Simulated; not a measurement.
TiC (rock salt)

```yaml
crystal:
  lattice:
    - [0.00000, 4.33294, 4.33294]
    - [2.16647, 2.16647, 4.33294]
    - [2.16647, 2.16647, 0.00000]
  atoms:
    - { symbol: Ti, position: [0.00000, 0.00000, 0.00000] }
    - { symbol: Ti, position: [0.50000, 0.00000, 0.00000] }
    - { symbol: C, position: [0.00000, 0.50000, 0.50000] }
    - { symbol: C, position: [0.50000, 0.50000, 0.50000] }
```

The atoms are displaced by Q × the pattern below (from a DFPT mode at X = (0.5, 0.5, 0.0), largest move 1; Q in Å), at fixed cell. It is one choice among 2 degenerate patterns. (q is in reciprocal vectors of the primitive cell; the cell shown is doubled to hold the pattern.)

| atom | x | y | z |
|---|---|---|---|
| Ti1 | 0.000 | -1.000 | 0.000 |
| Ti2 | 0.000 | 1.000 | 0.000 |
| C3 | 0.000 | 0.155 | 0.000 |
| C4 | 0.000 | -0.155 | 0.000 |

Computed with PBE (plane waves to 420 eV, PAW, scalar-relativistic). k mesh 18×18×18 (Γ-centred), Fermi-Dirac smearing 0.05 eV. With partly filled bands, energies and forces of such displacements shift with the k mesh and the smearing. The relaxation of TiC began in Pnma and ended in this group. TiC is run without spin polarisation. TiC was relaxed with its symmetry unable to fall.

```
Q (Å)   −dE/dQ from forces (eV/Å)
------  -------------------------
-0.280                      9.118
-0.233                      7.411
-0.187                      5.790
-0.140                      4.241
-0.093                      2.752
-0.047                      1.350
0.000                       0.000
0.047                      -1.350
0.093                      -2.752
0.140                      -4.241
0.187                      -5.790
0.233                      -7.411
0.280                      -9.118
```

Q: What harmonic wavenumber does the curvature at Q = 0 give?

A: 285 cm⁻¹. E″ = 28.74 eV/Å², M = Σ mᵢ|uᵢ|² = 96.3 u, ν̃ = 521.5·√(|E″|/M).

(A displaced cell: forces are minus the slopes of the energy, force constants its curvatures, and phonons follow from these.)
